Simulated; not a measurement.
InP in space group P6_3mc (No. 186; In on 2b, P on 2b, In on 2a, P on 2a) at seven volumes, DFT-PBEsol with PAW potentials, shape and atoms relaxed at each. One row is withheld.

| V (Å³/atom) | P (GPa) | gap on the k-mesh (eV) |
|---|---|---|
| 23.097 | 7.81 | 1.10 |
| 23.859 | 4.76 | 0.93 |
| 24.620 | ? | ? |
| 25.382 | 0.00 | 0.60 |
| 26.143 | -1.84 | 0.44 |
| 26.904 | -3.39 | 0.28 |
| 27.666 | -4.70 | 0.14 |

Q: Fit the shown pressures and predict the withheld one.

A: Third-order Birch–Murnaghan: P = (3/2)B₀(x^(7/2) − x^(5/2))[1 + (3/4)(B′ − 4)(x − 1)] with x = (V₀/V)^(2/3). Least squares on the six rows gives V₀ = 25.382 Å³/atom, B₀ = 66.56 GPa, B′ = 4.62. At V = 24.620, x = 1.0205 and P = 2.18 GPa. The run itself gave 2.18 GPa.

Q: Do the same for the gap.

A: A parabola in y = ln(V/V₀) gives E_g = 0.60 + (-5.3)y + (0)y² eV; at y = -0.0305 that is 0.76 eV. The run gave 0.77 eV.

The start of the workflow was typed in or built on a structure type; the Crystallography Open Database copy checked does not list it. It is not the phase usual at ambient conditions (space group No. 216). The PBEsol relaxation kept the symmetry of its start; whether a distortion lowers the energy is not shown. Spin–orbit coupling is left out wherever it is not named.

Potentials: the earlier of the program's two PAW sets. The files were generated under PBE; for other functionals the program regenerates the frozen cores, and for LDA and PBEsol the local potential too.
